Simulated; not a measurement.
Q: Each is relaxed and computed with plane-wave PAW r²SCAN. Which is the only metal?
A. WS2, P6_3/mmc (W on 2c, S on 4f)
B. Nb2GaC, P6_3/mmc (Nb on 4f, Ga on 2d, C on 2a)
C. NbCuN2, R-3m (Nb on 3b, Cu on 3a, N on 6c)
D. GaP, zinc blende

A: B, Nb2GaC, P6_3/mmc (Nb on 4f, Ga on 2d, C on 2a). Nb2GaC: metal; GaP: gap 1.85 eV (indirect); NbCuN2: gap 0.45 eV (indirect); WS2: gap 1.37 eV (indirect). Typed or built starts, not in the databases checked: NbCuN2, R-3m (Nb on 3b, Cu on 3a, N on 6c). Standing as an ambient phase not checked: Nb2GaC, P6_3/mmc (Nb on 4f, Ga on 2d, C on 2a). Began spin-polarised and lost the moments: NbCuN2, R-3m (Nb on 3b, Cu on 3a, N on 6c). Weakly bound layers, chains or molecules computed without a dispersion correction, so cells and soft constants are ill determined: WS2, P6_3/mmc (W on 2c, S on 4f). All cells were relaxed under the symmetry of their starts (and spin orders); stability against distortions was not tested throughout. Rows with no word on spin ran without spin polarisation. Scalar-relativistic: spin–orbit coupling is off unless named, which matters more the heavier the elements.

Potentials: the earlier of the program's two PAW sets. The files were generated under PBE; for other functionals the program regenerates the frozen cores, and for LDA and PBEsol the local potential too.
